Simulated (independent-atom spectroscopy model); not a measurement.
X-ray reflectivity of HfN / MgO / B₄C / Zr / Al₂O₃

Model calculation of the specular X-ray reflectivity by Parratt recursion with Névot-Croce roughness and Henke factors; no beam divergence or background; θ is the grazing angle of incidence, not 2θ. Photon energy 8047.8 eV; layers from the top.

| layer | density (g/cm³) | thickness (nm) | roughness of its top (nm) |
| --- | --- | --- | --- |
| HfN | 13.17 | 37.7 | 0.22 |
| MgO | 3.09 | 7.25 | 0.64 |
| B₄C | 2.18 | 32 | 0.78 |
| Zr | 6 | 1.78 | 0.59 |
| Al₂O₃ | 3.95 | substrate | 0.59 |

```
θ (°)  log₁₀ R
 0.06    -0.01
 0.07    -0.01
 0.08    -0.01
 0.09    -0.01
  0.1    -0.01
 0.11    -0.02
 0.12    -0.02
 0.13    -0.02
 0.14    -0.02
 0.15    -0.02
 0.16    -0.02
 0.17    -0.03
 0.18    -0.03
 0.19    -0.03
  0.2    -0.03
 0.21    -0.03
 0.22    -0.03
 0.23    -0.04
 0.24    -0.04
 0.25    -0.04
 0.26    -0.04
 0.27    -0.05
 0.28    -0.05
 0.29    -0.05
  0.3    -0.05
 0.31    -0.06
 0.32    -0.06
 0.33    -0.07
 0.34    -0.07
 0.35    -0.07
 0.36    -0.08
 0.37    -0.09
 0.38    -0.09
 0.39    -0.10
  0.4    -0.11
 0.41    -0.12
 0.42    -0.14
 0.43    -0.16
 0.44    -0.20
 0.45    -0.25
```

Away from its ends the grid shows no minima deeper than 0.02 in log₁₀ R, and log₁₀ R is -0.3 at 0.45°.
